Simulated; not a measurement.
In PBEsol (plane waves, PAW), YNbN₃ in the cubic perovskite structure (Pm-3m) relaxes to a = 4.011 Å. Y has 12 nearest neighbours from 2.84 Å (cuboctahedral); Nb has 6 nearest neighbours from 2.01 Å (octahedral). Its formation energy from the elements is -0.82 eV/atom, with no fitted shifts.

Electronic character: metallic (no gap). Gap from PBEsol with spin–orbit coupling: none (metallic). The magnetic state found is non-magnetic (starting moments vanished).

The bulk modulus is 207 GPa. The relaxed-ion elastic constants in GPa are C11 = 431, C12 = 99.0, C44 = 55.2. The elastic constants imply a Debye temperature near 554 K. The highest mode at Γ lies at 693 cm^-1.

The start of the workflow was typed in or built on a structure type; neither database checked (COD, Materials Project) lists it. Whether it is the stable phase at ambient conditions was not checked. The PBEsol relaxation kept the symmetry of its start. At this level the phase is dynamically unstable (imaginary phonons). The workflow began spin-polarised and lost its moments. As this level gives no gap, shear constants depend on the k-mesh and smearing (Fermi–Dirac, 0.1 eV here). As this level gives no gap, phonon frequencies hold no LO–TO term and depend on the k-mesh and smearing (Fermi–Dirac, 0.1 eV here). The references are the lowest solids computed at this level, not always the standard phases (solids in place of the gases). Scalar-relativistic: spin–orbit coupling is off unless named, which matters more the heavier the elements.

Potentials: the earlier of the program's two PAW sets. The files were generated under PBE; for other functionals the program regenerates the frozen cores, and for LDA and PBEsol the local potential too.
